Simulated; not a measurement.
GaScZnO4:
```
CELL_PARAMETERS angstrom
      3.24094     0.00000     0.00000
     -1.62047     2.80674     0.00000
      0.00000     0.00000    40.00000
ATOMIC_POSITIONS crystal
  O  0.00000 0.00000 0.58787
  Ga 0.33333 0.66667 0.42629
  O  0.33333 0.66667 0.47199
  Zn 0.66667 0.33333 0.58446
  O  0.66667 0.33333 0.52365
  Sc 0.00000 0.00000 0.50375
  O  0.00000 0.00000 0.41213
```
Free-standing layer in the xy plane with vacuum along z and no interaction between images.

Relaxed with PBE. Special points in fractions of this cell's reciprocal vectors: Γ (0.000, 0.000, 0.000); M (0.500, 0.000, 0.000); K (0.333, 0.333, 0.000).

### Question
List the band energies nearest the Fermi level at these points for the unnamed program at the PBE with spin–orbit coupling level (PAW).

### Answer
In eV from the Fermi level; about four levels below and three above (degenerate sets whole), none deeper than 8.9 eV; points with the same levels are listed once.

```csv
k,below,above
Γ,-1.71 -1.71 -0.59 -0.59,0.14 0.14 0.22 0.22
M,-1.71 -1.71 -0.71 -0.71,2.62 2.62 3.14 3.14
K,-2.21 -2.21 -0.64 -0.61,3.15 3.17 3.36 3.36
```

Space group P3m1 (InGaZnO4 single slab-type). The layer was typed in or built on a layer type; whether it exists free-standing was not checked. The PBE relaxation kept the symmetry of its start; its stability against distortions is not shown here. The run is not spin-polarised.

Potentials: the later of the program's two PAW sets.
